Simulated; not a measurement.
Input:

MgO:
```cif
data_Mg4O4
_chemical_formula_sum 'Mg4 O4'
_space_group_name_H-M_alt 'Fm-3m'
_space_group_IT_number 225
_space_group_name_Hall '-F 4 2 3'
_cell_length_a 4.21436
_cell_length_b 4.21436
_cell_length_c 4.21436
_cell_angle_alpha 90.000
_cell_angle_beta 90.000
_cell_angle_gamma 90.000
loop_
_atom_site_label
_atom_site_type_symbol
_atom_site_symmetry_multiplicity
_atom_site_Wyckoff_symbol
_atom_site_fract_x
_atom_site_fract_y
_atom_site_fract_z
_atom_site_occupancy
Mg1 Mg 4 a 0.00000 0.00000 0.00000 1
O1 O 4 b 0.50000 0.50000 0.50000 1
```
(The calculation used a cell of 2 atoms; values per cell refer to that cell.)

This is the PBEsol-relaxed structure.

Q: All from the unnamed program at the PBEsol level (PAW), unless another level is named. Predict the static dielectric constant ε0 (ions relaxed, cell fixed).

A: 10.4.

Q: Next, the Born charges (a third of the trace)?

A: Mg +1.98, O -1.98 e.

Q: What about the electronic dielectric constant ε∞ (DFPT)?

A: 3.25.

The PBEsol relaxation started from an orthorhombic cell and ended in cubic rock salt; phonons on a q-mesh show no instability. The volume moved by -15 % from the start of the relaxation.

Potentials: the later of the program's two PAW sets.
